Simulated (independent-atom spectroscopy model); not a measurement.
Model calculation of the refractive index n = 1 − δ + i β from Henke atomic scattering factors, independent atoms; the tables cover 30 eV to 30 keV.

The intended calculation: CaCo₂Si₂, density 4.807 g/cm³, photon energy 5414.7 eV.

Question: This was typed. What does the program do?

```yaml
formula: Ca2Co2Si
density: 4.807   # g/cm3
photon_energy: 5414.7   # eV
```

Answer: It runs and returns δ = 3.188e-05, β = 2.304e-06. The atom counts were typed in reverse order, Ca₂Co₂Si for CaCo₂Si₂. The sound input gives δ = 3.194e-05 and β = 1.826e-06.
